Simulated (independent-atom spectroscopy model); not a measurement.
**X-ray reflectivity of Rh / GaAs**

Calculated: specular X-ray reflectivity by Parratt recursion with Névot-Croce roughness and Henke factors; no beam divergence or background; θ is the grazing angle of incidence, not 2θ. Photon energy 8047.8 eV; layers from the top.

```tsv
layer	density (g/cm³)	thickness (nm)	roughness of its top (nm)
Rh	11.34	5.17	0.64
GaAs	5.32	substrate	0.84
```

(θ (°), log₁₀ R): (0.100, -0.02), (0.150, -0.03), (0.200, -0.04), (0.250, -0.05), (0.300, -0.09), (0.350, -0.24), (0.400, -0.38), (0.450, -0.53), (0.500, -0.69), (0.550, -0.87), (0.600, -1.08), (0.650, -1.30), (0.700, -1.55), (0.750, -1.83), (0.800, -2.13), (0.850, -2.47), (0.900, -2.83), (0.950, -3.12), (1.000, -3.23), (1.050, -3.21), (1.100, -3.17), (1.150, -3.15), (1.200, -3.17), (1.250, -3.22), (1.300, -3.30), (1.350, -3.40), (1.400, -3.53), (1.450, -3.68), (1.500, -3.86), (1.550, -4.05), (1.600, -4.25), (1.650, -4.45), (1.700, -4.64), (1.750, -4.79), (1.800, -4.89), (1.850, -4.95), (1.900, -5.00), (1.950, -5.05), (2.000, -5.11), (2.050, -5.19), (2.100, -5.28), (2.150, -5.39), (2.200, -5.51), (2.250, -5.64), (2.300, -5.79), (2.350, -5.94), (2.400, -6.10), (2.450, -6.25), (2.500, -6.40), (2.550, -6.54), (2.600, -6.67), (2.650, -6.79), (2.700, -6.90), (2.750, -7.02), (2.800, -7.13), (2.850, -7.24), (2.900, -7.37), (2.950, -7.49), (3.000, -7.63), (3.050, -7.77)

The reflectivity stays below one half from 0.4° on. Away from its ends the grid shows 1 minimum deeper than 0.02 in log₁₀ R, and log₁₀ R is -7.8 at 3.05°.
